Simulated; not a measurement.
Crystals of one structure type (CsCl type), relaxed and computed with plane-wave PAW PBEsol.

```tsv
crystal	a (Å)	ΔH_f (eV/atom)	spin order and moments (μB)	B₀ by P(V) fit (GPa)
SiGe	3.197	0.41	not spin-polarised	85.1
MnGe	2.894	0.04	ferromagnetic; net 0.43 per atom; largest site about 1.0	188
NiGe	2.929	-0.12	moments vanished	154
SnGe	3.532	0.17	not spin-polarised	65.7
GePt	3.142	-0.16	not spin-polarised	171
```

Spin orders computed, not proven ground states: MnGe, CsCl type ferromagnetic. Constructed cells (a structure type filled with these elements, in neither database checked): SiGe, CsCl type; MnGe, CsCl type; NiGe, CsCl type; SnGe, CsCl type; GePt, CsCl type. Began spin-polarised and lost the moments: NiGe, CsCl type. Unstable at this level: SiGe, CsCl type; SnGe, CsCl type. All cells were relaxed under the symmetry of their starts (and spin orders); stability against distortions was not tested throughout. Rows with no word on spin ran without spin polarisation. Scalar-relativistic: spin–orbit coupling is off unless named, which matters more the heavier the elements.

Potentials: the earlier of the program's two PAW sets. The files were generated under PBE; for other functionals the program regenerates the frozen cores, and for LDA and PBEsol the local potential too.

Formation energies count from the lowest solids of the elements computed at the same level, not from gases.
